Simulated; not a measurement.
EuMoS2:
```
CELL_PARAMETERS angstrom
      3.67691     0.00000     0.00000
     -1.83845     3.18430     0.00000
      0.00000     0.00000    12.55291
ATOMIC_POSITIONS crystal
  S  0.66667 0.33333 0.64066
  Mo 0.33333 0.66667 0.75000
  S  0.66667 0.33333 0.85934
  Eu 0.00000 0.00000 0.00000
  S  0.33333 0.66667 0.14066
  Mo 0.66667 0.33333 0.25000
  S  0.33333 0.66667 0.35934
  Eu 0.00000 0.00000 0.50000
```
Starting moments (μB, in the order of the atoms S Mo S Eu S Mo S Eu): 0.0 1.2 0.0 7.1 0.0 1.2 0.0 7.1.

Relaxed with PBE+D3(BJ). Special points in fractions of this cell's reciprocal vectors: Γ (0.000, 0.000, 0.000); M (0.500, 0.000, 0.000); K (0.333, 0.333, 0.000); A (0.000, 0.000, 0.500); L (0.500, 0.000, 0.500); H (0.333, 0.333, 0.500).

Question: List the band energies nearest the Fermi level at these points for plane-wave PAW PBE+D3(BJ).

Answer: In eV from the Fermi level; about four levels below and three above (degenerate sets whole), none deeper than 8.9 eV; points with the same levels are listed once.

| k | below | above |
|---|---|---|
| Γ ↑ | -0.60 -0.60 -0.28 -0.20 | 0.36 0.36 0.78 0.78 |
| M ↑ | -0.45 -0.38 -0.37 -0.20 | 0.54 0.92 0.93 |
| K ↑ | -0.69 -0.69 -0.66 -0.65 | 0.53 0.53 1.05 |
| A ↑ | -0.60 -0.60 -0.26 -0.26 | 0.35 0.35 0.35 0.35 |
| L ↑ | -0.47 -0.47 -0.43 -0.43 | 0.18 0.18 1.12 1.12 |
| H ↑ | -0.66 -0.66 -0.66 -0.66 | 0.51 0.51 1.09 1.09 |
| Γ ↓ | -0.48 -0.48 -0.16 -0.16 | 0.25 0.25 0.77 0.77 |
| M ↓ | -4.16 -2.86 -2.59 -1.75 | 0.22 0.24 0.44 0.44 |
| K ↓ | -1.29 -1.25 -0.76 -0.76 | 1.35 1.35 1.60 |
| A ↓ | -0.29 -0.29 -0.29 -0.29 | 0.42 0.42 0.42 0.42 |
| L ↓ | -3.56 -3.56 -2.09 -2.09 | 0.33 0.33 0.43 0.43 |
| H ↓ | -1.27 -1.27 -0.74 -0.74 | 1.29 1.29 1.68 1.68 |

Space group P6_3/mmc. A made-up cell: these elements were put on the sites of a structure type; neither database checked (COD, Materials Project) lists it. Whether it is the stable phase at ambient conditions was not checked. Symmetry was held in the PBE+D3(BJ) relaxation; its stability against distortions is not shown here. Magnetic state: ferromagnetic, which is not the lowest found: of 5 collinear starts compared on coarse meshes, two antiferromagnetic ones came out slightly lower in energy (-3882.9187 and -3882.9181 against -3882.9167 eV/atom). The 4f shell is in the valence, and the state reached may lie above the lowest one. No Hubbard U is applied. The compound may be a true metal, but semilocal functionals without U, or a wrong spin order, can also close a gap. Spin–orbit coupling is left out wherever it is not named.

Potentials: the later of the program's two PAW sets.
